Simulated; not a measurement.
# From formation energies to a reaction energy: MgBr4

All numbers below come from DFT PBE, scalar-relativistic, plane waves, PAW. All cells share a 420 eV cutoff and Γ-centred k meshes spaced at most about 0.3 Å⁻¹ (about 0.25 or finer for metals, 2π included). No spin polarisation.

The zero of energy is the elements' standard structures at the same level; no fitted shifts are applied. The references include crystalline Br.

Temperature and zero-point effects are left out. Weakly bound directions are ill-defined at this level, which has no dispersion term (MgBr2 P-3m1). The reference form of Br is held partly by dispersion forces, which this level lacks.

A trial structure of MgBr4 (reached from: random cell; relaxed: space group R-3m (No. 166), a = 6.876 Å, c = 10.638 Å) has a formation energy of -0.501 eV/atom. At its composition the lowest mixture among the elements and 1 reference phase computed alike (others may be missing) consists of these:

| phase | source | ΔE_f (eV/atom) |
| --- | --- | --- |
| Br2 (solid) | element | 0.000 |
| MgBr2 (P-3m1) | Materials Project | -1.510 |

Problem. Write the balanced decomposition and find its energy per atom, per formula unit and per mole of formula units.

Solution. Balancing Mg and Br gives MgBr4 → Br2 + MgBr2. The left side holds 5 atoms, and the products take 2/5 (Br2) and 3/5 (MgBr2) of them. The mixture therefore lies at 2/5 × (0.000) + 3/5 × (-1.510) = -0.906 eV/atom. The reaction energy is -0.906 − (-0.501) = -0.405 eV/atom. Times 5 atoms that is -2.025 eV per MgBr4, and times 96.485 it is -195 kJ per mole of MgBr4. Decomposition is downhill, so the trial structure is unstable against this mixture.
